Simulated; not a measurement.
MnP₄Si₂:
```xyz
7
Lattice="3.5175 0.0000 0.0000 -1.7588 3.0463 0.0000 0.0000 0.0000 44.0000" Properties=species:S:1:pos:R:3 pbc="T T F"
P      0.0000     2.0309    17.5461
Si     1.7588     1.0154    18.5535
P      1.7588     1.0154    20.7994
Mn     0.0000     0.0000    22.0000
P      0.0000     2.0309    23.2006
Si     0.0000     2.0309    25.4465
P      1.7588     1.0154    26.4539
```
The run is spin-polarised; directions of the spins, atom by atom: 0 0 0 ↑ 0 0 0.
The layer is periodic in x and y and isolated along z.

Relaxed with PBE.

All from PBE (plane waves, PAW), unless another level is named. Give the electronic character.

metallic.

And the work function?

5.07 eV.

Space group P-3m1 (MA2Z4 (octahedral core, outer Z over the far inner Z)-type). The layer was typed in or built on a layer type; whether it exists free-standing was not checked. The cell was relaxed with PBE under the symmetry of its start; its stability against distortions is not shown here. Magnetic state: ferromagnetic, chosen from 3 collinear starts compared on coarse meshes (ties went to the first, and starts can fall back to one state), not a proven ground state.

Potentials: the later of the program's two PAW sets.
